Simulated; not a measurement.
**Property card for BeNi**

BeNi:
Space group Pm-3m (No. 221); a = b = c = 2.588 Å, α = β = γ = 90.00°

```tsv
atom	site	symmetry	x	y	z
Be	1a	m-3m	0.0000	0.0000	0.0000
Ni	1b	m-3m	0.5000	0.5000	0.5000
```

Space group Pm-3m (No. 221), CsCl type; conventional cell a = b = c = 2.588 Å, α = β = γ = 90.00°.

Method: r²SCAN in a plane-wave PAW code. Structure relaxed to zero pressure with the same functional. Other levels are named where they apply.

**Cell and energy**

```yaml
volume_per_atom: 8.67 Å³
density: 6.48 g/cm³
Formation energy from the elements (no fitted shifts): -0.46 eV/atom
```

**Electronic structure**

```yaml
electronic_character: metallic (no gap)
Density of states at the Fermi level: 0.52 states/eV per atom (mean over ±0.08 eV)
```

**Mechanics**

```yaml
Bulk modulus (Birch–Murnaghan fit): 197 GPa
Pressure derivative B′: 4.2
Elastic constants (relaxed ions, GPa): C11 = 253, C12 = 170, C44 = 155
mechanical_stability: stable (all eigenvalues of C positive)
hill_bulk_and_shear_moduli: 197 and 91.7 GPa
Young's modulus: 238 GPa
Poisson's ratio: 0.30
debye_temperature_from_the_elastic_constants: 609 K
```

**Phonons**

```yaml
highest_zone_centre_frequency: 15.08 THz
zone_centre_stability: no imaginary mode at Γ
```

**Charges**

```yaml
bader_charges: Be +1.56, Ni -1.56 e
```

The workflow started from a Materials Project entry (that database holds measured and hypothetical structures alike); the Crystallography Open Database copy checked does not list it. With Be and Ni taken as one species the cell has the higher symmetry Im-3m, as in any CsCl-type compound, which is no sign of mixed sites. Its standing as an ambient phase is unchecked. Symmetry was held in the r²SCAN relaxation. No spin polarisation was allowed. As this level gives no gap, shear constants depend on the k-mesh and smearing (Fermi–Dirac, 0.1 eV here). As this level gives no gap, phonon frequencies hold no LO–TO term and depend on the k-mesh and smearing (Fermi–Dirac, 0.1 eV here). The references are the lowest solids computed at this level, not always the standard phases.

Potentials: the later of the program's two PAW sets.
